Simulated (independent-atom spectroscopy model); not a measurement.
Zn₂SiH₂O₅: X-ray fluorescence

Material: Zn₂SiH₂O₅, density 3.338 g/cm³ (from a DFT-relaxed cell). Simulated primary fluorescence of a thick homogeneous sample (Sherman equation, xraylib cascade cross sections); no secondary enhancement or detector response. Only a fixed set of main lines is modelled (Kα, Kβ; from Sc Lℓ, Lη, Lα, Lβ1-4,6,15, Lγ1-3; from Gd Mα and Mβ, which are rough), and Siegbahn partners within 80 eV are merged at their weighted mean. Lines under 1 keV or 0.3 % are left out.

Input settings:

```yaml
task: "xrf"
elements: ["Zn", "Si", "H", "O"]
counts: [2, 1, 2, 5]
density: 3.338   # g/cm^3
photon_energy: 20.216   # keV
incidence_angle: 45   # deg
take_off_angle: 45   # deg
```

Conditions: 20.216 keV photons, incidence 45°, take-off 45° from the surface.

```csv
energy (keV),assignment,relative intensity,depth (μm)
8.631,"Zn Kα1,2",100.0,38
9.572,"Zn Kβ1,3",16.3,45
```

The depth is the 1/e sampling depth of each line in this geometry.

No peak is listed for Si, H, O: its lines are not excited, lie outside the range or fall under the cut.
